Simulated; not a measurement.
In the unnamed program at the PBE level (PAW), TeO₂ in the orthorhombic phase (P2_12_12_1; Te on 4a, O on 4a, O on 4a) relaxes to a = 4.502 Å, b = 5.142 Å, c = 8.841 Å. O on 4a has 2 nearest neighbours from 1.93 Å (bent). Its formation energy from the elements is -0.96 eV/atom, with no fitted shifts.

The Kohn–Sham gap is 2.93 eV (indirect).

The first step of the workflow began from a Materials Project structure, measured or hypothetical; the Crystallography Open Database files this formula in space group No. 19, but the cells were not matched. Whether it is the stable phase at ambient conditions was not checked. The PBE relaxation kept the symmetry of its start; its stability against distortions is not shown here. The references are the lowest solids computed at this level, not always the standard phases (solids in place of the gases). Spin–orbit coupling is left out wherever it is not named.

Potentials: the earlier of the program's two PAW sets.
